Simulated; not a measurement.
In2O3 (corundum, space group No. 167) under volume change, plane-wave PAW r²SCAN, shape and atoms relaxed at each volume.

| V (Å³/atom) | E − E(relaxed) (meV/atom) | P (GPa) | gap on the k-mesh (eV) |
|---|---|---|---|
| 11.605 | 65.1 | 19.56 | 2.36 |
| 11.987 | 27.5 | 12.11 | 2.18 |
| 12.370 | 6.5 | 5.62 | 2.00 |
| 12.752 | 0.0 | 0.00 | 1.80 |
| 13.135 | 5.9 | -4.82 | 1.61 |
| 13.517 | 22.4 | -8.93 | 1.41 |
| 13.900 | 48.0 | -12.42 | 1.23 |

**Question.** What does a third-order Birch–Murnaghan fit give for V₀, B₀ and B′?

**Answer.** V₀ = 12.75 Å³/atom, B₀ = 172 GPa, B′ = 4.0.

**Question.** How does the gap respond to pressure near equilibrium?

**Answer.** dE_g/d ln V ≈ -6.4 eV, so dE_g/dP = −(dE_g/d ln V)/B₀ ≈ 37 meV/GPa (for the gap sampled on this mesh).

Space group R-3c (corundum). The first step of the workflow began from a Materials Project structure, measured or hypothetical; the Crystallography Open Database files this formula in space group No. 167, but the cells were not matched. It is not the phase usual at ambient conditions (space group No. 206). Symmetry was held in the r²SCAN relaxation; whether a distortion lowers the energy is not shown. Scalar-relativistic: spin–orbit coupling is off unless named, which matters more the heavier the elements.

Potentials: the later of the program's two PAW sets.
